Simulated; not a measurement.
C in space group P6_222 (No. 180; C on 3c) at seven volumes, PBEsol (plane waves, PAW), shape and atoms relaxed at each. One row is withheld.

```csv
V (Å³/atom),P (GPa),gap on the k-mesh (eV)
4.913,50.49,1.57
5.075,?,?
5.237,14.46,1.71
5.399,0.00,1.77
5.561,-12.51,1.83
5.723,-23.33,1.88
5.885,-32.68,1.93
```

Question: Fit the shown pressures and predict the withheld one.

Answer: P = (3/2)B₀(x^(7/2) − x^(5/2))[1 + (3/4)(B′ − 4)(x − 1)] with x = (V₀/V)^(2/3). Least squares on the six rows gives V₀ = 5.399 Å³/atom, B₀ = 447 GPa, B′ = 3.82. At V = 5.075, x = 1.0421 and P = 31.13 GPa. The run itself gave 31.17 GPa.

Question: Do the same for the gap.

Answer: A parabola in y = ln(V/V₀) gives E_g = 1.77 + (2.0)y + (-2)y² eV; at y = -0.0619 that is 1.64 eV. The run gave 1.64 eV.

The start of the workflow was typed in or built on a structure type; neither database checked (COD, Materials Project) lists it. It is not the phase usual at ambient conditions (space group No. 194, 227). Symmetry was held in the PBEsol relaxation; phonons on a q-mesh show no instability.

Potentials: the earlier of the program's two PAW sets. The files were generated under PBE; for other functionals the program regenerates the frozen cores, and for LDA and PBEsol the local potential too.
